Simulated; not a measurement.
Se:
```yaml
crystal:
  lattice:
    - [3.70116, 0.00000, 0.00000]
    - [0.00000, 4.90678, 0.00000]
    - [0.00000, 0.00000, 30.00000]
  atoms:
    - { symbol: Se, position: [0.00000, 0.00000, 0.50000] }
    - { symbol: Se, position: [0.50000, 0.34170, 0.52923] }
    - { symbol: Se, position: [0.50000, 0.65830, 0.47077] }
```
Free-standing layer in the xy plane with vacuum along z and no interaction between images.

Relaxed with r²SCAN+D4. Special points in fractions of this cell's reciprocal vectors: Γ (0.000, 0.000, 0.000); X (0.500, 0.000, 0.000); S (0.500, 0.500, 0.000); Y (0.000, 0.500, 0.000).

### Question
List the band energies nearest the valence-band maximum at these points for r²SCAN+D4 with spin–orbit coupling (plane waves, PAW).

### Answer
In eV from the valence-band maximum; about four levels below and three above (degenerate sets whole), none deeper than 8.9 eV; points with the same levels are listed once.

| k | below | above |
|---|---|---|
| Γ | -0.53 -0.53 0.00 0.00 | 1.55 1.55 1.87 1.87 |
| X | -2.62 -2.62 -1.49 -1.49 | 2.27 2.27 2.79 2.79 |
| S | -0.91 -0.91 -0.43 -0.43 | 2.18 2.18 2.35 2.35 |
| Y | -1.95 -1.95 -0.91 -0.91 | 1.97 1.97 1.98 1.98 |

Space group P2/m (β-tellurene-type). The layer was typed in or built on a layer type; whether it exists free-standing was not checked. Symmetry was held in the r²SCAN+D4 relaxation; its stability against distortions is not shown here.

Potentials: the later of the program's two PAW sets.
